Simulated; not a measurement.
Calculated quadrupolar parameters for CdSe

The cell is a structure deposited in the COD, its atoms then relaxed with PBE in this cell.

```
CELL_PARAMETERS angstrom
4.30000 0.00000 0.00000
-2.15000 3.72391 0.00000
0.00000 0.00000 7.02000
ATOMIC_POSITIONS crystal
Cd 0.33333 0.66667 0.00486
Cd 0.66667 0.33333 0.50486
Se 0.33333 0.66667 0.38014
Se 0.66667 0.33333 0.88014
```

Sites (sets of like atoms) are named by element and the number of their first atom in this list.

All values are calculated (DFT, PBE, plane waves and PAW, scalar-relativistic, 550 eV cutoff, Γ-centred 8×8×4 k-points, Fermi–Dirac smearing 0.02 eV), not measured.

V_zz is the principal component of the electric field gradient with the largest magnitude, η = (V_xx − V_yy)/V_zz and C_Q = eQV_zz/h.

(1) What field gradients does the calculation give at each kind of site?

Results:

(1) 

```json
{"site": "Cd", "atoms (order as listed)": "1, 2", "first shell": "4 Se at 2.63 Å", "V_xx, V_yy, V_zz (10²¹ V/m²)": "-0.037, -0.037, 0.075", "η": "0.00", "C_Q (MHz)": "–"}
{"site": "Se", "atoms (order as listed)": "3, 4", "first shell": "4 Cd at 2.63 Å", "V_xx, V_yy, V_zz (10²¹ V/m²)": "-0.13, -0.13, 0.27", "η": "0.00", "C_Q (MHz)": "–"}
```

An axis of threefold or higher order runs through Cd and Se, so V_zz lies along it and η is zero.

Cd, Se have no stable isotope with a ground-state quadrupole moment in the table, so no C_Q is given.

Without spin–orbit coupling (the program notes it for Cd) the gradients can shift by some per cent, and by up to a factor of two, as the program warns. With a gap of 0.7 eV on this mesh, small gradients can still move by 0.1 × 10²¹ V/m² or more as the k-mesh gets denser.

Hardware: 1 thread of Arm Neoverse V2 (aarch64; 28 cores open to the job, memory cap 3.0 GiB, no GPU), a shared host with a load of 0.8 a core. Wall time 20 s, CPU time 20 s, peak memory 0.48 GiB.
